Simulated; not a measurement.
## MnGe2P4 as a free-standing sheet: computed properties

MnGe$_{2}$P$_{4}$:
```yaml
crystal:
  lattice:
    - [3.61136, 0.00000, 0.00000]
    - [-1.80568, 3.12753, 0.00000]
    - [0.00000, 0.00000, 45.00000]
  atoms:
    - { symbol: P, position: [0.33333, 0.66667, 0.39867] }
    - { symbol: Ge, position: [0.66667, 0.33333, 0.42252] }
    - { symbol: P, position: [0.66667, 0.33333, 0.47449] }
    - { symbol: Mn, position: [0.00000, 0.00000, 0.50000] }
    - { symbol: P, position: [0.33333, 0.66667, 0.52551] }
    - { symbol: Ge, position: [0.33333, 0.66667, 0.57748] }
    - { symbol: P, position: [0.66667, 0.33333, 0.60133] }
```
The run is spin-polarised; directions of the spins, atom by atom: 0 0 0 ↑ 0 0 0.
Free-standing layer in the xy plane with vacuum along z and no interaction between images.

Method: the unnamed program at the PBE level (PAW). Lattice and atoms are relaxed at this level; other levels are named.

### Structure

* **In-plane lattice**: a = 3.611 Å
* **Distance between the outermost nuclei**: 9.12 Å

### Electronic structure

Electronic character: metallic
Work function: 5.17 eV

### Magnetism

* **Magnetic order**: ferromagnetic
* **Net moment**: 0.36 μB per atom

Space group P-3m1 (MA2Z4 (octahedral core, outer Z over the far inner Z)-type). The layer was typed in or built on a layer type; whether it exists free-standing was not checked. The PBE relaxation kept the symmetry of its start; whether a distortion lowers the energy is not shown. Spin order of the final state: ferromagnetic, chosen from 3 collinear starts compared on coarse meshes (ties went to the first, and starts can fall back to one state), not a proven ground state.

Potentials: the later of the program's two PAW sets.
